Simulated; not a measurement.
A hypothetical structure of WS2, relaxed from the C14 (MgZn2) structure type. Space group P6₃/mmc (No. 194). Level of theory: PBEsol (plane waves to 420 eV, PAW, scalar-relativistic).

```xyz
12
Lattice="6.3439 0.0000 0.0000 -3.1720 5.4940 0.0000 0.0000 0.0000 5.8352" Properties=species:S:1:pos:R:3 pbc="T T T"
W      0.0000     3.6627     3.0379
W      3.1720     1.8313     0.1203
W      3.1720     1.8313     2.7973
W      0.0000     3.6627     5.7149
S      0.0000     0.0000     2.9176
S      0.0000     0.0000     0.0000
S      4.6652     0.9692     4.3764
S      1.4932     4.5248     1.4588
S      3.1720     3.5556     4.3764
S     -1.4932     4.5248     1.4588
S      1.6787     0.9692     4.3764
S      0.0000     1.9384     1.4588
```

* **Volume per atom**: 16.95 Å³
* **Band gap**: no gap (metallic)
* **Density of states at the Fermi level**: about 1.1 states/eV/atom (0.05 eV Fermi–Dirac broadening, 7×7×7 k-mesh)
* **Shortest distances**: S–W 2.34 Å; S–S 2.43 Å; W–W 2.68 Å
* **k-mesh**: 7×7×7

Band energies at high-symmetry points (eV from the Fermi level; labels of this space group; no spin-orbit coupling), from −5 eV up to 1.3 eV:

```
point                                                                                                                                                           energies
-----  -----------------------------------------------------------------------------------------------------------------------------------------------------------------
Γ                      -4.68 -4.20 -4.20 -4.08 -3.95 -3.95 -3.24 -3.24 -3.23 -2.01 -1.52 -1.32 -1.32 -1.20 -1.20 -0.89 -0.69 -0.69 -0.45 -0.30 -0.25 0.09 0.09 0.77 0.77
M                   -4.87 -4.86 -4.41 -4.38 -4.27 -4.00 -3.19 -2.36 -2.30 -1.81 -1.42 -1.27 -0.98 -0.96 -0.73 -0.69 -0.56 -0.15 -0.05 0.04 0.75 0.83 0.99 1.21 1.29 1.32
K                      -4.99 -4.99 -4.67 -4.67 -4.31 -4.28 -3.59 -3.04 -3.02 -3.02 -1.80 -1.80 -1.21 -1.21 -0.88 -0.72 0.23 0.30 0.30 0.32 0.32 0.50 0.52 0.52 0.54 1.04
A      -4.86 -4.86 -4.86 -4.86 -3.64 -3.64 -3.64 -3.64 -1.77 -1.77 -1.51 -1.51 -1.19 -1.19 -1.19 -1.19 -1.09 -1.09 -0.53 -0.53 -0.53 -0.53 0.77 0.77 0.77 0.77 1.08 1.08
L                  -4.96 -4.96 -4.18 -4.18 -4.12 -4.12 -3.66 -3.66 -2.74 -2.74 -1.80 -1.80 -1.53 -1.53 -1.19 -1.19 -0.60 -0.60 -0.58 -0.58 0.14 0.14 0.69 0.69 1.10 1.10
H                            -4.93 -4.93 -3.37 -3.37 -3.31 -3.31 -3.17 -3.17 -1.66 -1.66 -1.39 -1.39 -1.34 -1.34 -0.61 -0.61 -0.51 -0.51 -0.12 -0.12 0.12 0.12 1.05 1.05
```

No spin polarisation in the result. A magnetic state may lie lower.

The run could not lose the symmetry of its start.

The first start was generated by placing the elements on the sites of a structure type. The measured 2H phase of WS2 has the same space group, P6₃/mmc (No. 194), but is a different structure: a layered semiconductor with W in trigonal prisms of S. The metallic result here doesn't describe it.
